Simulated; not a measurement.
A run. Input:

Input:
```yaml
crystal:
  lattice:
    - [5.296056422, 0.0, 0.0]
    - [-2.648028211, 4.5865194013, 0.0]
    - [0.0, 0.0, 4.2299811352]
  atoms:
    - { symbol: Co, position: [0.5, 0.0, 0.0] }
    - { symbol: Co, position: [0.5, 0.5, 0.0] }
    - { symbol: Co, position: [0.0, 0.5, 0.0] }
    - { symbol: Sn, position: [0.0, 0.0, 0.0] }
    - { symbol: Sn, position: [0.3333333333, 0.6666666667, 0.5] }
    - { symbol: Sn, position: [0.6666666667, 0.3333333333, 0.5] }
kpoints:
  mp_grid: { grid: [9, 9, 10] }
basis: { xc_grid: 2 }
hamiltonian:
  xc: pbe
  pseudopotentials: { kind: paw }
scf:
  occupations: { method: gaussian, width: 0.1 }
relax:
  f_tol: 0.01
  max_steps: 60
  cell: { stress_tol: 0.015 }
output: { eigenvalues: true }
```

Output (shortened):

```
Pseudopotential: Co, paw, valence charge 17
Pseudopotential: Sn, paw, valence charge 14
Functional definition: PBE
Crystal: 6 atoms, lattice volume = 102.748 Å³
Basis set: ecut = 420 eV, 2025 PW (Γ), exchange–correlation on 72×72×60 points (8 copies of the dense FFT grid, shifted against one another)
Bands: 56, of which v1, the nominal top of the filled ones, is band 47 counted from 1 (46 counted from 0)
Symmetry: 24 space group operations
Space group: P6/mmm (ITA 191), of the structure as read, at distance tolerance 4.7e-5 Å
k-points: 72 of 810
SCF iter   1: F=—  HF=-33451.632465 eV  |F-HF|=—  |Δ(HF+E_count)|=         —  Δρ=1.04e-2  dr2=1.07e-1  ethr=1.77e-3  ⟨swp⟩=6.8  Hψ=15805  notcnv=0  defer=18
preconditioner: auto → LDOS
SCF iter   2: F=—  HF=-33451.677159 eV  |F-HF|=—  |Δ(HF+E_count)|=   4.47e-2  Δρ=2.75e-2  dr2=5.97e-1  ethr=1.15e-4  ⟨swp⟩=2.0  Hψ=6345  notcnv=0  defer=195
SCF iter   3: F=—  HF=-33451.622543 eV  |F-HF|=—  |Δ(HF+E_count)|=   5.46e-2  Δρ=6.41e-3  dr2=2.73e-2  ethr=1.15e-4  ⟨swp⟩=2.0  Hψ=7095  notcnv=0  defer=195
SCF iter   4: F=—  HF=-33451.619369 eV  |F-HF|=—  |Δ(HF+E_count)|=   3.17e-3  Δρ=4.35e-4  dr2=1.85e-4  ethr=2.93e-5  ⟨swp⟩=2.0  Hψ=5209  notcnv=0  defer=40
SCF iter   5: F=—  HF=-33451.619402 eV  |F-HF|=—  |Δ(HF+E_count)|=   3.31e-5  Δρ=1.21e-4  dr2=1.36e-5  ethr=1.99e-7  ⟨swp⟩=2.0  Hψ=6242  notcnv=0  defer=40
SCF iter   6: F=—  HF=-33451.619377 eV  |F-HF|=—  |Δ(HF+E_count)|=   2.49e-5  Δρ=5.91e-5  dr2=2.79e-6  ethr=1.46e-8  ⟨swp⟩=2.0  Hψ=6297  notcnv=0  defer=38
SCF iter   7: F=—  HF=-33451.619378 eV  |F-HF|=—  |Δ(HF+E_count)|=   4.83e-7  Δρ=5.66e-5  dr2=2.25e-6  ethr=3.00e-9  ⟨swp⟩=2.0  Hψ=5616  notcnv=0  defer=38
SCF iter   8: F=-33451.619378 eV  HF=-33451.619378 eV  |F-HF|=3.94e-8  |Δ(HF+E_count)|=   1.26e-7  Δρ=8.10e-6  dr2=5.22e-8  ethr=1.08e-10  ⟨swp⟩=8.8  Hψ=19163  notcnv=0
SCF 1 converged in 8 iterations: F = -33451.619378 eV  dr2 = 5.22e-8
relax step   1: F+E_penalty+E_count = -33451.61937767 eV  Δ(F+E_penalty+E_count) = +0.000e0 eV  max|allowed force component| = 6.168e-17 eV/Å  Δτ_max = 0.0000 Å  P = +0.039 GPa  Ω = 102.748 Å³  (8 SCF iters, dr2 threshold 1.00e-7 eV, accepted)
Crystal: 6 atoms, lattice volume = 102.783 Å³
iter 1 solved again at ethr=1.34e-8 eV; its pass at ethr=3.10e-3 eV (dr2=1.24e-5 eV) is discarded
SCF iter   1: F=—  HF=-33451.619410 eV  |F-HF|=—  |Δ(HF+E_count)|=         —  Δρ=1.30e-4  dr2=1.44e-5  ethr=1.34e-8  ⟨swp⟩=2.7  Hψ=16953  notcnv=0
preconditioner: auto → LDOS
SCF iter   2: F=—  HF=-33451.619390 eV  |F-HF|=—  |Δ(HF+E_count)|=   1.96e-5  Δρ=1.69e-4  dr2=2.09e-5  ethr=1.34e-8  ⟨swp⟩=2.0  Hψ=5443  notcnv=0
SCF iter   3: F=—  HF=-33451.619389 eV  |F-HF|=—  |Δ(HF+E_count)|=   1.16e-6  Δρ=1.21e-4  dr2=9.68e-6  ethr=1.34e-8  ⟨swp⟩=2.1  Hψ=6600  notcnv=0
SCF iter   4: F=—  HF=-33451.619388 eV  |F-HF|=—  |Δ(HF+E_count)|=   9.99e-7  Δρ=4.27e-5  dr2=1.21e-6  ethr=1.04e-8  ⟨swp⟩=1.0  Hψ=4034  notcnv=0
SCF iter   5: F=-33451.619388 eV  HF=-33451.619388 eV  |F-HF|=3.02e-8  |Δ(HF+E_count)|=   1.16e-7  Δρ=6.70e-6  dr2=3.19e-8  ethr=5.69e-11  ⟨swp⟩=4.0  Hψ=16186  notcnv=0
SCF 2 converged in 5 iterations: F = -33451.619388 eV  dr2 = 3.19e-8
relax step   2: F+E_penalty+E_count = -33451.61938763 eV  Δ(F+E_penalty+E_count) = -9.951e-6 eV  max|allowed force component| = 2.313e-17 eV/Å  Δτ_max = 0.0000 Å  P = -0.004 GPa  Ω = 102.783 Å³  energy of the carried Pulay correction = -2.182e-5 eV  (5 SCF …
Crystal: 6 atoms, lattice volume = 102.783 Å³
iter 1 solved again at ethr=2.27e-7 eV; its pass at ethr=3.10e-3 eV (dr2=2.11e-4 eV) is discarded
SCF iter   1: F=—  HF=-33451.619430 eV  |F-HF|=—  |Δ(HF+E_count)|=         —  Δρ=7.32e-6  dr2=3.68e-8  ethr=2.27e-7  ⟨swp⟩=3.1  Hψ=24960  notcnv=0
preconditioner: auto → LDOS
SCF iter   2: F=—  HF=-33451.619406 eV  |F-HF|=—  |Δ(HF+E_count)|=   2.33e-5  Δρ=1.62e-5  dr2=1.94e-7  ethr=3.96e-11  ⟨swp⟩=3.1  Hψ=9608  notcnv=0
SCF iter   3: F=—  HF=-33451.619406 eV  |F-HF|=—  |Δ(HF+E_count)|=   2.05e-8  Δρ=1.46e-6  dr2=1.14e-9  ethr=3.96e-11  ⟨swp⟩=2.0  Hψ=6829  notcnv=0
SCF iter   4: F=—  HF=-33451.619406 eV  |F-HF|=—  |Δ(HF+E_count)|=  3.42e-10  Δρ=2.83e-7  dr2=3.83e-11  ethr=1.23e-12  ⟨swp⟩=2.0  Hψ=6523  notcnv=0
SCF iter   5: F=—  HF=-33451.619406 eV  |F-HF|=—  |Δ(HF+E_count)|=  1.46e-11  Δρ=2.62e-7  dr2=5.65e-11  ethr=1.00e-12  ⟨swp⟩=7.0  Hψ=18757  notcnv=0
SCF iter   6: F=-33451.619406 eV  HF=-33451.619406 eV  |F-HF|=7.28e-12  |Δ(HF+E_count)|=  2.18e-11  Δρ=2.56e-8  dr2=1.04e-12  ethr=1.00e-12  ⟨swp⟩=4.9  Hψ=17502  notcnv=0
SCF 3 converged in 6 iterations: F = -33451.619406 eV  dr2 = 1.04e-12
relax step   3: F+E_penalty+E_count = -33451.61940630 eV  Δ(F+E_penalty+E_count) = -1.867e-5 eV  max|allowed force component| = 6.939e-18 eV/Å  Δτ_max = 0.0000 Å  P = -0.004 GPa  Ω = 102.783 Å³  stress off target by 8.45e-3 GPa  SCF on the basis re-selected …
basis re-selected at this cell: Δ(F+E_penalty+E_count) = -1.867e-5 eV, ΔP = +0.000 GPa vs the last step
the relaxation is at rest under the 24 symmetry operations that the run kept from its start: a minimum is not shown …
SCF converged after 6 iterations
Stability not checked: this state was not tested for a lower state beside it, because too few of the mixer's solves of this state at the end of the SCF gave a …
Free energy (F): -33451.619406 eV
Harris-Foulkes:  -33451.619406 eV  (|F-HF|=7.28e-12)
Internal energy: -33451.607600 eV  (E = F + TS)
E sigma→0 (E₀):  -33451.613503 eV
Entropy (-TS):   -0.011806 eV (-1.968 meV/atom)
Fermi energy:    14.613510 eV
--- Per-component energies (eV) ---
  E_band       = -994.049563
  E_kinetic    = 1931.095110
  E_local      = -13450.372511  (includes V_loc(G=0)·N_el)
  E_nonlocal   = 1282.178461
  E_hartree    = 6355.264764
  E_xc         = -1623.852078
  E_vxc        = -903.701501  (∫ρ·V_xc dr)
  E_paw        = -16973.292072  (= ΣΔE_a)
  E_vpaw       = -2563.778914  (= ΣTr[D̂ρ^β])
  E_aug_tail   = 0.000241  (compensation charges beyond the density's cutoff)
  E_ewald      = -10972.629516
  E_smearing   = -0.011806  (= −TS)
  E_closure    = 0.000000  (closes the sum)
  Σ components = -33451.619406   (vs F -33451.619406, Δ=0.00e0)
  [band-id]    e_kinetic+e_local+e_nonlocal+2·e_hartree+e_vxc+e_vpaw+e_augmentation_tail = -994.049586   (vs E_band -994.049563, Δ=-2.31e-5)
--- Forces (eV/Å), atoms counted from 1 ---
  atom   1  Co     0.00000000     0.00000000     0.00000000
  atom   2  Co     0.00000000     0.00000000     0.00000000
  atom   3  Co     0.00000000     0.00000000     0.00000000
  atom   4  Sn     0.00000000     0.00000000     0.00000000
  atom   5  Sn     0.00000000     0.00000000     0.00000000
  atom   6  Sn     0.00000000     0.00000000     0.00000000
  max |Σ_I F_I| component: 1.39e-17 eV/Å
--- Stress (GPa, compression-positive) ---
       -0.001858       0.000000       0.000000
        0.000000      -0.001858       0.000000
        0.000000       0.000000      -0.008445
  P = ⅓ Tr σ = -0.0041 GPa (-0.041 kbar)
--- Band table (eV; the first three rows and the last of 72) ---
  k-point 0: bands = ["-79.7212", "-79.7085", "-79.7085", "-43.1085", "-43.0833", "-43.0702", "-43.0702", "-43.0348", "-43.0348", "-42.9718", "-42.9718", "-42.9612", "-6.8997", "-6.7929", "-6.7929", "-6.7712", "-6.7712", "-6.6841", "-6.6712", "-6.6712", …
  k-point 1: bands = ["-79.7212", "-79.7085", "-79.7085", "-43.1085", "-43.0834", "-43.0702", "-43.0702", "-43.0348", "-43.0348", "-42.9718", "-42.9718", "-42.9612", "-6.8981", "-6.7939", "-6.7939", "-6.7707", "-6.7707", "-6.6816", "-6.6783", "-6.6783", …
  k-point 2: bands = ["-79.7212", "-79.7086", "-79.7086", "-43.1084", "-43.0836", "-43.0702", "-43.0702", "-43.0348", "-43.0348", "-42.9718", "-42.9718", "-42.9612", "-6.8940", "-6.7967", "-6.7967", "-6.7696", "-6.7696", "-6.6924", "-6.6924", "-6.6750", …
  k-point 71: bands = ["-79.7149", "-79.7149", "-79.7086", "-43.0771", "-43.0771", "-43.0701", "-43.0580", "-43.0580", "-43.0061", "-43.0009", "-42.9803", "-42.9803", "-6.8778", "-6.8580", "-6.7928", "-6.7928", "-6.7480", "-6.7480", "-6.7039", "-6.6517", …
--- Relaxed structure (2 steps of the walk, 2 accepted, 1 SCFs on fresh bases) ---
  F+E_penalty+E_count = -33451.61940630 eV   max|allowed force component| = 6.939e-18 eV/Å   (the final SCF, on the basis selected at the relaxed cell)
  cell:  # Å, volume = 102.7828 Å³
    - [5.295136679546188, 0.0, 0.0]
    - [-2.647568339773094, 4.585722880997778, 0.0]
    - [0.0, 0.0, 4.232875029617211]
  atoms:
    - { symbol: Co, position: [0.5, 0.0, 0.0] }
    - { symbol: Co, position: [0.5, 0.5, 0.0] }
    - { symbol: Co, position: [-2.2293716522344607e-41, 0.5, 0.0] }
    - { symbol: Sn, position: [0.0, 0.0, -1.8111358157653425e-71] }
    - { symbol: Sn, position: [0.33333333333333326, 0.6666666666666666, 0.5] }
    - { symbol: Sn, position: [0.6666666666666667, 0.33333333333333326, 0.5] }
```

Cost: roughly 70 core-seconds on shared cores.

Symmetry was held in the PBE relaxation. The run is not spin-polarised. Scalar-relativistic: spin–orbit coupling is off unless named, which matters more the heavier the elements.

Potentials: the later of the program's two PAW sets.

The program is a plane-wave DFT code.
